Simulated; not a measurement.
Interlayer sliding in a free bilayer taken from bulk MoS2 (2H-MoS2 type, space group P6_3/mmc): the upper half of the atoms below is shifted in the plane.

```yaml
crystal:
  lattice:
    - [3.14937, 0.00000, 0.00000]
    - [1.57469, 2.72744, 0.00000]
    - [0.00000, 0.00000, 24.17674]
  atoms:
    - { symbol: S, position: [0.33333, 0.33333, 0.30980] }
    - { symbol: Mo, position: [0.66667, 0.66667, 0.37467] }
    - { symbol: S, position: [0.33333, 0.33333, 0.43948] }
    - { symbol: S, position: [0.66667, 0.66667, 0.56052] }
    - { symbol: Mo, position: [0.33333, 0.33333, 0.62533] }
    - { symbol: S, position: [0.66667, 0.66667, 0.69020] }
```

In-plane vectors a = (3.149, 0.000) Å, b = (1.575, 2.727) Å, area 8.59 Å². The shift is s times the vector a + b (length 5.455 Å), so s = 1 restores the start. Atoms relax along the normal only. γ = [E(shift) − E(0)] / area.

Method: PBE-D3(BJ) (plane waves to 420 eV, PAW, scalar-relativistic). k mesh 12×12×1 (Γ-centred), Fermi-Dirac smearing 0.05 eV. Energies are extrapolated to zero smearing. Forces were relaxed to 0.02 eV/Å only, which leaves the soft interlayer gap uncertain by some hundredths of an Å. MoS2 is run without spin polarisation. MoS2 was relaxed with its symmetry unable to fall. The zero of γ is zero shift.

```tsv
shift (Å)	γ (meV/Å²)	gap between the layers (Å)
0.000	0.0	2.93
0.455	1.4	2.99
0.909	3.0	3.04
1.364	2.9	3.01
1.818	2.2	2.97
2.273	3.8	3.07
2.727	7.1	3.29
3.182	9.4	3.45
3.637	10.1	3.49
4.091	9.3	3.44
4.546	6.6	3.25
5.000	2.3	3.03
```

Read from the data:

| Quantity | Value |
|---|---|
| Highest computed γ on the line | 162 mJ/m² |
| Position of the highest point | s = 0.667 |
| Local minima between the ends | s = 0.333 |
| γ at the local minimum along the line, s = 0.333 | 35 mJ/m² |
| Lower barrier from zero shift into that minimum (unstable fault energy, highest computed point) | 48 mJ/m² |
| Steepest slope dγ/d(shift) before the first maximum (spline) | 0.75 GPa |
| Stacking at the highest point | S above S |
| Stacking at the lowest point | s = 0.000, Mo above S, S above Mo |
| Rise of the interlayer gap from the lowest to the highest point | 0.6 Å |

The 12 points together took roughly 15 core-minutes.

(The slope of γ gives the shear force per area between the displaced halves; near zero shift its curvature is an elastic stiffness.)
